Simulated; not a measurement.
## From formation energies to a reaction energy: Ti2Sn

Method: DFT PBE, scalar-relativistic, plane waves, PAW. Settings: cutoff 420 eV, Γ-centred meshes spaced at most about 0.3 Å⁻¹, and about 0.25 Å⁻¹ or finer for metals (2π included), Gaussian smearing. No spin polarisation.

Formation energies are uncorrected and refer to the elements' standard structures at the same level. The references include grey tin.

These are static total energies at zero pressure.

A trial structure of Ti2Sn (reached from: fluorite type (Fm-3m); relaxed: space group Fm-3m (No. 225), a = 6.419 Å) has a formation energy of 0.132 eV/atom. At its composition the lowest mixture among the elements and 5 reference phases computed alike (others may be missing) consists of these:

```csv
phase,source,ΔE_f (eV/atom)
Ti3Sn (Cmcm),Materials Project,-0.300
Ti5Sn3 (P6_3/mcm),COD,-0.350
```

Question: Write the balanced decomposition and find its energy per atom, per formula unit and per mole of formula units.

Answer: Balancing Ti and Sn gives 4 Ti2Sn → Ti3Sn + Ti5Sn3. The left side holds 12 atoms, and the products take 4/12 (Ti3Sn) and 8/12 (Ti5Sn3) of them. The mixture therefore lies at 4/12 × (-0.300) + 8/12 × (-0.350) = -0.333 eV/atom. The reaction energy is -0.333 − (0.132) = -0.465 eV/atom. Times 3 atoms that is -1.395 eV per Ti2Sn, and times 96.485 it is -135 kJ per mole of Ti2Sn. Decomposition is downhill, so the trial structure is unstable against this mixture.
